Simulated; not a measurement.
Input and command of a plane-wave DFT calculation:

```yaml
crystal:
  lattice:
    - [4.6770468056, 0.0, 0.0]
    - [-2.3385234028, 4.0504413483, 0.0]
    - [0.0, 0.0, 26.8312729398]
  atoms:
    - { symbol: Cd, position: [0.0, 0.0, 0.0] }
    - { symbol: Te, position: [0.0, 0.0, 0.1071428571] }
    - { symbol: Cd, position: [0.3333333333, 0.6666666667, 0.1428571429] }
    - { symbol: Te, position: [0.3333333333, 0.6666666667, 0.25] }
    - { symbol: Cd, position: [0.0, 0.0, 0.2857142857] }
    - { symbol: Te, position: [0.0, 0.0, 0.3928571429] }
    - { symbol: Cd, position: [0.3333333333, 0.6666666667, 0.4285714286] }
    - { symbol: Te, position: [0.3333333333, 0.6666666667, 0.5357142857] }
    - { symbol: Cd, position: [0.0, 0.0, 0.5714285714] }
    - { symbol: Te, position: [0.0, 0.0, 0.6785714286] }
    - { symbol: Cd, position: [0.3333333333, 0.6666666667, 0.7142857143] }
    - { symbol: Te, position: [0.3333333333, 0.6666666667, 0.8214285714] }
    - { symbol: Cd, position: [0.6666666667, 0.3333333333, 0.8571428571] }
    - { symbol: Te, position: [0.6666666667, 0.3333333333, 0.9642857143] }
basis:
  ecutwfc: 420
kpoints:
  mp_grid: { grid: [6, 6, 2] }
hamiltonian:
  xc: pbe
scf:
  occupations: { method: gaussian, width: 0.02 }
output:
  forces: true
  stress: true
  eigenvalues: true
  populations: true
relax:
  adjacent_minimum: "off"
  f_tol: 0.01
  max_steps: 45
  cell: { stress_tol: 0.05 }
```

```bash
dft run input.yaml --threads 1 --pin off --max-ram 2560MiB --backend cpu --events-out ev --progress --plain --runs-dir out
```

Processor: Arm Neoverse V1, 1 thread, on a host shared with other jobs.

Question: Estimate time, memory and problem size.

Answer: About 9.1 min on 1 thread of Arm Neoverse V1, on a shared host, peak memory 1.2 GiB. It solves 152 bands at 14 k points (the mesh reduced by the symmetry that the task leaves, which can be less than the crystal's) with about 9935 plane waves (on the last cell), in 24 SCF iterations over 4 ionic steps.
